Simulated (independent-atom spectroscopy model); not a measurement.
X-ray reflectivity of InSb / GaAs

Calculated: specular X-ray reflectivity by Parratt recursion with Névot-Croce roughness and Henke factors; no beam divergence or background; θ is the grazing angle of incidence, not 2θ. Photon energy 17479.3 eV; layers from the top.

```tsv
layer	density (g/cm³)	thickness (nm)	roughness of its top (nm)
InSb	5.75	7.61	0.29
GaAs	5.32	substrate	0.72
```

| θ (°) | log₁₀ R |
| --- | --- |
| 0.1 | -0.03 |
| 0.15 | -0.39 |
| 0.2 | -1.44 |
| 0.25 | -2.01 |
| 0.3 | -2.38 |
| 0.35 | -2.66 |
| 0.4 | -2.92 |
| 0.45 | -3.18 |
| 0.5 | -3.40 |
| 0.55 | -3.58 |
| 0.6 | -3.74 |
| 0.65 | -3.90 |
| 0.7 | -4.07 |
| 0.75 | -4.23 |
| 0.8 | -4.37 |
| 0.85 | -4.49 |
| 0.9 | -4.62 |
| 0.95 | -4.75 |
| 1 | -4.88 |
| 1.05 | -5.00 |
| 1.1 | -5.12 |
| 1.15 | -5.23 |
| 1.2 | -5.35 |
| 1.25 | -5.47 |
| 1.3 | -5.58 |
| 1.35 | -5.69 |
| 1.4 | -5.80 |
| 1.45 | -5.91 |
| 1.5 | -6.02 |
| 1.55 | -6.14 |
| 1.6 | -6.25 |
| 1.65 | -6.36 |
| 1.7 | -6.47 |
| 1.75 | -6.58 |
| 1.8 | -6.69 |
| 1.85 | -6.80 |
| 1.9 | -6.91 |
| 1.95 | -7.02 |
| 2 | -7.14 |
| 2.05 | -7.25 |
| 2.1 | -7.36 |
| 2.15 | -7.48 |
| 2.2 | -7.60 |
| 2.25 | -7.71 |
| 2.3 | -7.83 |
| 2.35 | -7.95 |
| 2.4 | -8.07 |
| 2.45 | -8.19 |
| 2.5 | -8.31 |
| 2.55 | -8.43 |

The reflectivity stays below one half from 0.15° on. Away from its ends the grid shows no minima deeper than 0.02 in log₁₀ R, and log₁₀ R is -8.4 at 2.55°.
